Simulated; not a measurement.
CaTaO3:
```cif
data_CaO3Ta
_chemical_formula_sum 'Ta1 Ca1 O3'
_space_group_name_H-M_alt 'P4mm'
_space_group_IT_number 99
_space_group_name_Hall 'P 4 -2'
_cell_length_a 4.00688
_cell_length_b 4.00688
_cell_length_c 3.99882
_cell_angle_alpha 90.000
_cell_angle_beta 90.000
_cell_angle_gamma 90.000
loop_
_atom_site_label
_atom_site_type_symbol
_atom_site_symmetry_multiplicity
_atom_site_Wyckoff_symbol
_atom_site_fract_x
_atom_site_fract_y
_atom_site_fract_z
_atom_site_occupancy
Ta1 Ta 1 b 0.50000 0.50000 0.52769 1
Ca1 Ca 1 a 0.00000 0.00000 0.11636 1
O1 O 2 c 0.00000 0.50000 0.51094 1
O2 O 1 b 0.50000 0.50000 0.02428 1
```

Relaxed with r²SCAN.

### Question
Tabulate the valence density and the electron localisation function along the shortest Ca–O contact (2.55 Å), the unnamed program at the r²SCAN level (PAW).

### Answer


| distance from Ca (Å) | density (e/Å³) | ELF |
|---|---|---|
| 0.26 | 6.04 | 0.80 |
| 0.38 | 5.01 | 0.84 |
| 0.51 | 3.67 | 0.86 |
| 0.64 | 2.35 | 0.85 |
| 0.77 | 1.31 | 0.78 |
| 0.89 | 0.66 | 0.58 |
| 1.02 | 0.33 | 0.22 |
| 1.15 | 0.20 | 0.06 |
| 1.28 | 0.17 | 0.06 |
| 1.40 | 0.21 | 0.20 |
| 1.53 | 0.32 | 0.51 |
| 1.66 | 0.52 | 0.71 |
| 1.79 | 0.90 | 0.80 |
| 1.91 | 1.59 | 0.82 |
| 2.04 | 2.84 | 0.80 |
| 2.17 | 4.64 | 0.70 |
| 2.30 | 6.59 | 0.52 |

The density is the valence pseudo-density with augmentation charge, so density and ELF within about 1 Å of a nucleus are not all-electron values.

The start of the workflow was typed in or built on a structure type; neither database checked (COD, Materials Project) lists it. Its standing as an ambient phase is unchecked. The r²SCAN relaxation kept the symmetry of its start; its stability against distortions is not shown here. The run is not spin-polarised. The volume moved by -22 % from the start of the relaxation. Spin–orbit coupling is left out wherever it is not named.

Potentials: the earlier of the program's two PAW sets. The files were generated under PBE; for other functionals the program regenerates the frozen cores, and for LDA and PBEsol the local potential too.
